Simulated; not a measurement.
**How far is this CrB from the hull?**

The calculation used DFT PBE, scalar-relativistic, plane waves, PAW. All cells share a 420 eV cutoff and Γ-centred k meshes spaced about 0.3 Å⁻¹ or finer (0.25 for metals, 2π included). Cells run with spin keep no moment; the others have no spin polarisation.

The zero of energy is the elements' standard structures at the same level; no fitted shifts are applied.

All energies are static (0 K, no zero-point motion). 

The competitors are the elements and 7 reference phases of this chemical system (from databases or known types: Cr2B, Cr2B3, Cr3B4, Cr5B3, CrB, CrB2, CrB4), relaxed at the same level; other known phases may be missing.

The candidate was reached from: random cell.

```cif
data_structure
_symmetry_space_group_name_H-M 'R-3m:H'
_symmetry_Int_Tables_number 166
_cell_length_a 2.9055
_cell_length_b 2.9055
_cell_length_c 14.4805
_cell_angle_alpha 90.000
_cell_angle_beta 90.000
_cell_angle_gamma 120.000
_cell_volume 105.86
loop_
_atom_site_label
_atom_site_type_symbol
_atom_site_symmetry_multiplicity
_atom_site_Wyckoff_symbol
_atom_site_fract_x
_atom_site_fract_y
_atom_site_fract_z
_atom_site_occupancy
Cr1 Cr 6 c 0.33333 0.66667 0.06970 1
B1 B 6 c 0.00000 0.00000 0.16708 1
```

Question: Where does it stand against these competitors?

Answer: Not the lowest form: another structure of the same formula lies lower. Its formation energy is -0.292 eV/atom. The lowest competing phase at this composition is this:

```tsv
phase	space group	source	share of atoms	ΔE_f (eV/atom)
CrB	I4_1/amd (No. 141)	Materials Project	1.0000	-0.536
```

The candidate lies 0.24 eV/atom above this phase. The candidate matches no cell in the subsets of the Crystallography Open Database and the Materials Project at hand. The margin is far too high for a likely synthesis. The part of the Crystallography Open Database at hand lists this formula in another space group (No. 63). 
